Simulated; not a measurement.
Ni$_{3}$Ge (Cu3Au type), relaxed with r²SCAN (plane waves, PAW): a = b = c = 3.533 Å, α = β = γ = 90.00°.

```
Item                                  Result
------------------------------------  ------
ΔH_f (eV/atom)                         -0.25
B₀ by P(V) fit (GPa)                     215
K_Hill (GPa)                             215
G_Hill (GPa)                            99.7
highest Γ mode, no LO–TO term (cm⁻¹)     297
Θ_D (K)                                  487
```

### Question
The same phase is relaxed and computed with PBEsol in the same code. What are the cell and these values now?

### Answer
a = b = c = 3.5250 Å, α = β = γ = 90.00°.

ΔH_f (eV/atom): -0.34
B₀ by P(V) fit (GPa): 218
K_Hill (GPa): 219
G_Hill (GPa): 101
highest Γ mode, no LO–TO term (cm⁻¹): 299
Θ_D (K): 490

Standing as an ambient phase not checked: Ni3Ge, Cu3Au type. All cells were relaxed under the symmetry of their starts (and spin orders); stability against distortions was not tested throughout. Rows with no word on spin ran without spin polarisation. Scalar-relativistic: spin–orbit coupling is off unless named, which matters more the heavier the elements.

Potentials: the later of the program's two PAW sets.

The program is a plane-wave DFT code.

Formation energies count from the lowest solids of the elements computed at the same level, not from gases.
